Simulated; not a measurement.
A: ZnGeP$_{2}$ (chalcopyrite), a = b = 5.4242 Å, c = 10.7095 Å, α = β = γ = 90.00°
B: KNbO3 (space group Amm2), a = 3.962 Å, b = 5.685 Å, c = 5.703 Å, α = β = γ = 90.00°
C: SiC (6H type, space group P6_3mc), a = b = 3.079 Å, c = 15.107 Å, α = β = 90.00°, γ = 120.00°

Scan: energy against volume (even scaling of the relaxed cell, symmetry kept). All come from one method, each on a k mesh of its own. All were relaxed with their symmetry unable to fall. KNbO3 is run without spin polarisation. Relaxed ZnGeP2 has the space group of a phase filed in the COD or a table of measured cells, and wasn't matched to it further.

**Question.** Put the candidates in order of bulk modulus at fixed cell shape (fitted), highest first, for PBEsol (plane waves to 420 eV, PAW, scalar-relativistic).

**Answer.** C (222 GPa), B (141 GPa), A (83.3 GPa)

(Under strain, the slope of the energy per volume gives the stress and its curvature an elastic modulus.)
